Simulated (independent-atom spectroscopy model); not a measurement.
## Ta₂O₅: neutron scattering length density

Material: Ta₂O₅, density 8.2 g/cm³ (nominal value). Computed from tabulated neutron scattering lengths and cross sections; absorption goes as the wavelength, and magnetic scattering is left out.

Input settings:

```yaml
task: "neutron"
elements: ["Ta", "O"]
counts: [2, 5]
density: 8.2   # g/cm^3
wavelength: 4.75   # A
hydrogen: "none present"
```

Wavelength 4.75 Å.

```
Scattering length density                                : 4.79 × 10⁻⁶ Å⁻²
Critical q                                               : 0.0155 Å⁻¹
Absorption coefficient                                   : 1.22 cm⁻¹
Incoherent coefficient                                   : 0.000223 cm⁻¹
N × coherent cross section (no crystal structure)        : 0.371 cm⁻¹
1/e length, absorption and incoherent                    : 8.22 mm
X-ray scattering length density at Cu Kα (rₑNΣf₁, Henke) : 55.2 × 10⁻⁶ Å⁻²
```
